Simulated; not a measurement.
Input:

Input:
```yaml
crystal:
  lattice:
    - [4.3011872493, 0.0, 0.0]
    - [-2.1505936246, 3.7249374243, 0.0]
    - [0.0, 0.0, 21.059105582]
  atoms:
    - { symbol: Cd, position: [0.0, 0.0, 0.999775931] }
    - { symbol: Cd, position: [0.0, 0.0, 0.499775931] }
    - { symbol: Cd, position: [0.6666666667, 0.3333333333, 0.8331744853] }
    - { symbol: Cd, position: [0.3333333333, 0.6666666667, 0.3331744853] }
    - { symbol: Cd, position: [0.6666666667, 0.3333333333, 0.1665554075] }
    - { symbol: Cd, position: [0.3333333333, 0.6666666667, 0.6665554075] }
    - { symbol: Se, position: [0.0, 0.0, 0.8746188742] }
    - { symbol: Se, position: [0.0, 0.0, 0.3746188742] }
    - { symbol: Se, position: [0.6666666667, 0.3333333333, 0.7081057338] }
    - { symbol: Se, position: [0.3333333333, 0.6666666667, 0.2081057338] }
    - { symbol: Se, position: [0.6666666667, 0.3333333333, 0.0414695682] }
    - { symbol: Se, position: [0.3333333333, 0.6666666667, 0.5414695682] }
kpoints:
  mp_grid: { grid: [8, 8, 2] }
basis: { xc_grid: 2 }
hamiltonian:
  xc: pbesol
  pseudopotentials: { kind: paw }
scf:
  occupations: { method: gaussian, width: 0.01 }
relax:
  f_tol: 0.002
  max_steps: 60
  cell: { stress_tol: 0.008 }
output: { eigenvalues: true }
```

Output (shortened):

```
Pseudopotential: Cd, paw, valence charge 20
Pseudopotential: Se, paw, valence charge 16
Functional definition: PBEsol
Crystal: 12 atoms, lattice volume = 337.402 Å³
Basis set: ecut = 420 eV, 6533 PW (Γ), exchange–correlation on 60×60×288 points (8 copies of the dense FFT grid, shifted against one another)
Bands: 130, of which v1, the nominal top of the filled ones, is band 108 counted from 1 (107 counted from 0)
Symmetry: 12 space group operations
Space group: P63mc (ITA 186), of the structure as read, at distance tolerance 7.0e-5 Å
k-points: 20 of 128
SCF iter   1: F=—  HF=-81656.475518 eV  |F-HF|=—  |Δ(HF+E_count)|=         —  Δρ=4.30e-3  dr2=7.65e-2  ethr=1.77e-3  ⟨swp⟩=6.0  Hψ=9140  notcnv=0  defer=9
preconditioner: auto → Resta (q_TF=auto, 2.533 Å⁻¹)
SCF iter   2: F=—  HF=-81656.456368 eV  |F-HF|=—  |Δ(HF+E_count)|=   1.91e-2  Δρ=1.62e-3  dr2=1.39e-2  ethr=3.54e-5  ⟨swp⟩=2.4  Hψ=4456  notcnv=0  defer=309
SCF iter   3: F=—  HF=-81656.454064 eV  |F-HF|=—  |Δ(HF+E_count)|=   2.30e-3  Δρ=5.59e-4  dr2=1.72e-3  ethr=6.43e-6  ⟨swp⟩=2.0  Hψ=3182  notcnv=0  defer=309
SCF iter   4: F=—  HF=-81656.454538 eV  |F-HF|=—  |Δ(HF+E_count)|=   4.74e-4  Δρ=1.90e-4  dr2=1.76e-4  ethr=7.95e-7  ⟨swp⟩=2.0  Hψ=3502  notcnv=0  defer=309
SCF iter   5: F=—  HF=-81656.454756 eV  |F-HF|=—  |Δ(HF+E_count)|=   2.18e-4  Δρ=8.99e-5  dr2=2.95e-5  ethr=8.15e-8  ⟨swp⟩=2.0  Hψ=3974  notcnv=0  defer=309
SCF iter   6: F=—  HF=-81656.454473 eV  |F-HF|=—  |Δ(HF+E_count)|=   2.84e-4  Δρ=2.73e-5  dr2=2.13e-6  ethr=1.36e-8  ⟨swp⟩=2.0  Hψ=4331  notcnv=0  defer=309
SCF iter   7: F=-81656.454478 eV  HF=-81656.454477 eV  |F-HF|=2.34e-7  |Δ(HF+E_count)|=   4.71e-6  Δρ=4.50e-6  dr2=9.02e-8  ethr=4.63e-11  ⟨swp⟩=8.2  Hψ=12501  notcnv=0
SCF 1 converged in 7 iterations: F = -81656.454478 eV  dr2 = 9.02e-8
relax step   1: F+E_penalty+E_count = -81656.45447768 eV  Δ(F+E_penalty+E_count) = +0.000e0 eV  max|allowed force component| = 1.522e-3 eV/Å  Δτ_max = 0.0000 Å  P = +0.010 GPa  Ω = 337.402 Å³  (7 SCF iters, dr2 threshold 1.00e-7 eV, accepted)
Crystal: 12 atoms, lattice volume = 337.494 Å³
iter 1 solved again at ethr=1.66e-9 eV; its pass at ethr=3.10e-3 eV (dr2=3.59e-6 eV) is discarded
SCF iter   1: F=—  HF=-81656.454496 eV  |F-HF|=—  |Δ(HF+E_count)|=         —  Δρ=3.18e-5  dr2=2.49e-6  ethr=1.66e-9  ⟨swp⟩=2.6  Hψ=9894  notcnv=0
preconditioner: auto → Resta (q_TF=auto, 2.533 Å⁻¹)
SCF iter   2: F=—  HF=-81656.454469 eV  |F-HF|=—  |Δ(HF+E_count)|=   2.67e-5  Δρ=1.53e-5  dr2=5.84e-7  ethr=1.15e-9  ⟨swp⟩=2.1  Hψ=3183  notcnv=0
SCF iter   3: F=—  HF=-81656.454469 eV  |F-HF|=—  |Δ(HF+E_count)|=   1.25e-9  Δρ=2.89e-6  dr2=4.85e-8  ethr=2.70e-10  ⟨swp⟩=2.0  Hψ=4280  notcnv=0
SCF iter   4: F=—  HF=-81656.454470 eV  |F-HF|=—  |Δ(HF+E_count)|=   4.22e-8  Δρ=1.23e-6  dr2=9.76e-9  ethr=2.24e-11  ⟨swp⟩=2.0  Hψ=4160  notcnv=0
SCF iter   5: F=-81656.454470 eV  HF=-81656.454470 eV  |F-HF|=1.96e-9  |Δ(HF+E_count)|=   4.38e-9  Δρ=4.66e-7  dr2=1.15e-9  ethr=1.00e-12  ⟨swp⟩=2.2  Hψ=9104  notcnv=0
SCF 2 converged in 5 iterations: F = -81656.454470 eV  dr2 = 1.15e-9
relax step   2: F+E_penalty+E_count = -81656.45446951 eV  Δ(F+E_penalty+E_count) = +8.170e-6 eV  max|allowed force component| = 1.218e-3 eV/Å  Δτ_max = 0.0004 Å  P = -0.005 GPa  Ω = 337.494 Å³  energy of the carried Pulay correction = -1.450e-5 eV  (5 SCF …
Crystal: 12 atoms, lattice volume = 337.494 Å³
iter 1 solved again at ethr=5.44e-8 eV; its pass at ethr=3.10e-3 eV (dr2=1.18e-4 eV) is discarded
SCF iter   1: F=—  HF=-81656.454794 eV  |F-HF|=—  |Δ(HF+E_count)|=         —  Δρ=8.79e-7  dr2=1.65e-9  ethr=5.44e-8  ⟨swp⟩=3.3  Hψ=16119  notcnv=0
preconditioner: auto → Resta (q_TF=auto, 2.533 Å⁻¹)
SCF iter   2: F=—  HF=-81656.454475 eV  |F-HF|=—  |Δ(HF+E_count)|=   3.19e-4  Δρ=4.55e-7  dr2=7.27e-10  ethr=1.00e-12  ⟨swp⟩=3.1  Hψ=6826  notcnv=0
SCF iter   3: F=—  HF=-81656.454475 eV  |F-HF|=—  |Δ(HF+E_count)|=  8.88e-10  Δρ=2.15e-7  dr2=2.54e-10  ethr=1.00e-12  ⟨swp⟩=2.0  Hψ=2749  notcnv=0
SCF iter   4: F=—  HF=-81656.454475 eV  |F-HF|=—  |Δ(HF+E_count)|=  5.24e-10  Δρ=1.10e-7  dr2=3.41e-11  ethr=1.00e-12  ⟨swp⟩=2.0  Hψ=2756  notcnv=0
SCF iter   5: F=—  HF=-81656.454475 eV  |F-HF|=—  |Δ(HF+E_count)|=  1.46e-11  Δρ=7.54e-8  dr2=1.07e-11  ethr=1.00e-12  ⟨swp⟩=1.0  Hψ=2600  notcnv=0
SCF iter   6: F=-81656.454475 eV  HF=-81656.454475 eV  |F-HF|=1.46e-11  |Δ(HF+E_count)|=    0.00e0  Δρ=3.00e-8  dr2=1.34e-12  ethr=1.00e-12  ⟨swp⟩=4.0  Hψ=9724  notcnv=0
SCF 3 converged in 6 iterations: F = -81656.454475 eV  dr2 = 1.34e-12
relax step   3: F+E_penalty+E_count = -81656.45447548 eV  Δ(F+E_penalty+E_count) = -5.969e-6 eV  max|allowed force component| = 1.218e-3 eV/Å  Δτ_max = 0.0000 Å  P = -0.005 GPa  Ω = 337.494 Å³  stress off target by 6.76e-3 GPa  SCF on the basis re-selected at …
basis re-selected at this cell: Δ(F+E_penalty+E_count) = -5.969e-6 eV, ΔP = +0.000 GPa vs the last step
the relaxation is at rest under the 12 symmetry operations that the run kept from its start: a minimum is not shown …
SCF converged after 6 iterations
Stability not checked: this state was not tested for a lower state beside it, because too few of the mixer's solves of this state at the end of the SCF gave a …
Free energy (F): -81656.454475 eV
Harris-Foulkes:  -81656.454475 eV  (|F-HF|=1.46e-11)
Internal energy: -81656.454475 eV  (E = F + TS)
E sigma→0 (E₀):  -81656.454475 eV
Fermi energy:    7.595794 eV
--- Per-component energies (eV) ---
  E_band       = -5368.252435
  E_kinetic    = 3741.213927
  E_local      = -38294.829041  (includes V_loc(G=0)·N_el)
  E_nonlocal   = -3336.366268
  E_hartree    = 18183.107842
  E_xc         = -1671.238802
  E_vxc        = -1912.863261  (∫ρ·V_xc dr)
  E_paw        = -35290.969839  (= ΣΔE_a)
  E_vpaw       = -1931.619844  (= ΣTr[D̂ρ^β])
  E_aug_tail   = -0.003570  (compensation charges beyond the density's cutoff)
  E_ewald      = -24995.471184
  E_core_change = 8.102461  (= ΣΔE_core)
  E_smearing   =  0.000000  (= −TS)
  E_closure    = 0.000000  (closes the sum)
  Σ components = -81656.454475   (vs F -81656.454475, Δ=0.00e0)
  [band-id]    e_kinetic+e_local+e_nonlocal+2·e_hartree+e_vxc+e_vpaw+e_augmentation_tail = -5368.252373   (vs E_band -5368.252435, Δ=6.17e-5)
--- Forces (eV/Å), atoms counted from 1 ---
  atom   1  Cd     0.00000000     0.00000000    -0.00094550
  atom   2  Cd     0.00000000     0.00000000    -0.00094550
  atom   3  Cd     0.00000000     0.00000000    -0.00023319
  atom   4  Cd     0.00000000     0.00000000    -0.00023319
  atom   5  Cd     0.00000000     0.00000000     0.00013296
  atom   6  Cd     0.00000000     0.00000000     0.00013296
  atom   7  Se     0.00000000     0.00000000     0.00121758
  atom   8  Se     0.00000000     0.00000000     0.00121758
  atom   9  Se     0.00000000     0.00000000     0.00019197
  atom  10  Se     0.00000000     0.00000000     0.00019197
  atom  11  Se     0.00000000     0.00000000    -0.00036350
  atom  12  Se     0.00000000     0.00000000    -0.00036350
  max |Σ_I F_I| component: 6.40e-7 eV/Å
--- Stress (GPa, compression-positive) ---
       -0.003675       0.000000       0.000000
        0.000000      -0.003675       0.000000
        0.000000       0.000000      -0.006761
  P = ⅓ Tr σ = -0.0047 GPa (-0.047 kbar)
--- Band table (eV; the first three rows and the last of 20) ---
  k-point 0: bands = ["-94.1619", "-94.1619", "-94.1608", "-94.1608", "-94.1525", "-94.1525", "-55.2616", "-55.2616", "-55.2616", "-55.2616", "-55.2609", "-55.2609", "-55.2606", "-55.2606", "-55.2600", "-55.2600", "-55.2600", "-55.2600", "-55.2522", …
  k-point 1: bands = ["-94.1619", "-94.1619", "-94.1608", "-94.1608", "-94.1525", "-94.1525", "-55.2616", "-55.2616", "-55.2616", "-55.2616", "-55.2609", "-55.2609", "-55.2606", "-55.2606", "-55.2600", "-55.2600", "-55.2600", "-55.2600", "-55.2522", …
  k-point 2: bands = ["-94.1619", "-94.1619", "-94.1608", "-94.1608", "-94.1525", "-94.1525", "-55.2616", "-55.2616", "-55.2616", "-55.2616", "-55.2609", "-55.2609", "-55.2606", "-55.2606", "-55.2601", "-55.2601", "-55.2600", "-55.2600", "-55.2522", …
  k-point 19: bands = ["-94.1619", "-94.1619", "-94.1608", "-94.1608", "-94.1525", "-94.1525", "-55.2618", "-55.2618", "-55.2617", "-55.2617", "-55.2608", "-55.2608", "-55.2606", "-55.2606", "-55.2602", "-55.2602", "-55.2601", "-55.2601", "-55.2521", …
--- Relaxed structure (2 steps of the walk, 2 accepted, 1 SCFs on fresh bases) ---
  F+E_penalty+E_count = -81656.45447548 eV   max|allowed force component| = 1.218e-3 eV/Å   (the final SCF, on the basis selected at the relaxed cell)
  cell:  # Å, volume = 337.4941 Å³
    - [4.3010041448909915, -2.88663660712406e-11, 0.0]
    - [-2.1505020724204966, 3.7247788512721978, 0.0]
    - [0.0, 0.0, 21.06666796387606]
  atoms:
    - { symbol: Cd, position: [0.0, 0.0, 0.9997746328462062] }
    - { symbol: Cd, position: [0.0, 0.0, 0.49977463284620616] }
    - { symbol: Cd, position: [0.6666666666666666, 0.3333333333333333, 0.83315879602125] }
    - { symbol: Cd, position: [0.3333333333333333, 0.6666666666666667, 0.3331587960212498] }
    - { symbol: Cd, position: [0.6666666666666666, 0.3333333333333333, 0.16653824671826462] }
    - { symbol: Cd, position: [0.3333333333333333, 0.6666666666666667, 0.6665382467182646] }
    - { symbol: Se, position: [0.0, 0.0, 0.8746225192108297] }
    - { symbol: Se, position: [0.0, 0.0, 0.3746225192108297] }
    - { symbol: Se, position: [0.6666666666666666, 0.3333333333333333, 0.7081168655699439] }
    - { symbol: Se, position: [0.3333333333333333, 0.6666666666666667, 0.20811686556994385] }
    - { symbol: Se, position: [0.6666666666666666, 0.3333333333333333, 0.0414889396335061] }
    - { symbol: Se, position: [0.3333333333333333, 0.6666666666666667, 0.5414889396335061] }
```

Cost: about 4 core-minutes (a rough figure) on shared cores.

Space group P6_3mc. The cell is a constructed one: a structure type filled with these elements. Its sites differ from those of the usual phase in this space group: another stacking or structure type. Symmetry was held in the PBEsol relaxation; its stability against distortions is not shown here. Scalar-relativistic: spin–orbit coupling is off unless named, which matters more the heavier the elements.

Potentials: the later of the program's two PAW sets.

The program is a plane-wave DFT code.
